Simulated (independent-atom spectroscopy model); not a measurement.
X-ray reflectivity of WS₂ / GaAs

Simulated: specular X-ray reflectivity by Parratt recursion with Névot-Croce roughness and Henke factors; no beam divergence or background; θ is the grazing angle of incidence, not 2θ. Photon energy 17479.3 eV; layers from the top.

| layer | density (g/cm³) | thickness (nm) | roughness of its top (nm) |
| --- | --- | --- | --- |
| WS₂ | 7.39 | 36.5 | 0.84 |
| GaAs | 5.32 | substrate | 0.67 |

```
θ (°)  log₁₀ R
 0.06    -0.02
 0.07    -0.03
 0.08    -0.03
 0.09    -0.04
  0.1    -0.04
 0.11    -0.05
 0.12    -0.06
 0.13    -0.07
 0.14    -0.09
 0.15    -0.12
 0.16    -0.18
 0.17    -0.39
 0.18    -0.73
 0.19    -0.86
  0.2    -1.26
 0.21    -1.26
 0.22    -1.31
 0.23    -1.62
 0.24    -1.83
 0.25    -1.71
 0.26    -1.76
 0.27    -2.04
 0.28    -2.29
 0.29    -2.17
  0.3    -2.12
 0.31    -2.28
 0.32    -2.60
 0.33    -2.69
 0.34    -2.53
 0.35    -2.51
 0.36    -2.71
 0.37    -3.03
 0.38    -3.06
 0.39    -2.88
  0.4    -2.87
 0.41    -3.06
 0.42    -3.40
 0.43    -3.44
 0.44    -3.24
 0.45    -3.20
 0.46    -3.37
 0.47    -3.71
 0.48    -3.84
 0.49    -3.62
  0.5    -3.53
 0.51    -3.65
 0.52    -3.98
 0.53    -4.24
 0.54    -4.02
 0.55    -3.86
 0.56    -3.93
 0.57    -4.21
 0.58    -4.59
 0.59    -4.46
  0.6    -4.23
 0.61    -4.21
 0.62    -4.43
 0.63    -4.86
 0.64    -4.94
 0.65    -4.63
```

The reflectivity stays below one half from 0.17° on. Away from its ends the grid shows 9 minima deeper than 0.02 in log₁₀ R, and log₁₀ R is -4.6 at 0.65°.
